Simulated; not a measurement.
Re2B:
Space group P4/nmm, origin choice 1 (No. 129); a = b = 3.5047 Å, c = 5.9396 Å, α = β = γ = 90.00°

```tsv
atom	site	symmetry	x	y	z
Re	2a	-4m2	0.0000	0.0000	0.0000
Re	2c	4mm	0.5000	0.0000	0.3490
B	2c	4mm	0.0000	0.5000	0.2881
```

Relaxed with PBEsol.

### Question
Decompose the optical modes at the zone centre into irreducible representations, and say which are infrared and Raman allowed.

### Answer
Point group 4/mmm: Γ_opt = 2A1g + 2A2u + B1g + 3Eg + 2Eu. Infrared: A2u, Eu. Raman: A1g, B1g, Eg.

### Question
Assign frequencies (DFPT, PBEsol in a plane-wave PAW code).

### Answer
Eu 54, Eg 126, B1g 166, A1g 177, A2u 189, Eg 220, Eu 226, Eg 349, A1g 583, A2u 605 cm⁻¹.

Subscripts of B labels follow the axes of the standard setting.

The cell is a constructed one: a structure type filled with these elements; neither database checked (COD, Materials Project) lists it. Whether it is the stable phase at ambient conditions was not checked. Symmetry was held in the PBEsol relaxation; of distortions, only those at the zone centre were tested. No spin polarisation was allowed. As this level gives no gap, phonon frequencies hold no LO–TO term and depend on the k-mesh and smearing (Fermi–Dirac, 0.1 eV here). Spin–orbit coupling is left out wherever it is not named.

Potentials: the earlier of the program's two PAW sets. The files were generated under PBE; for other functionals the program regenerates the frozen cores, and for LDA and PBEsol the local potential too.
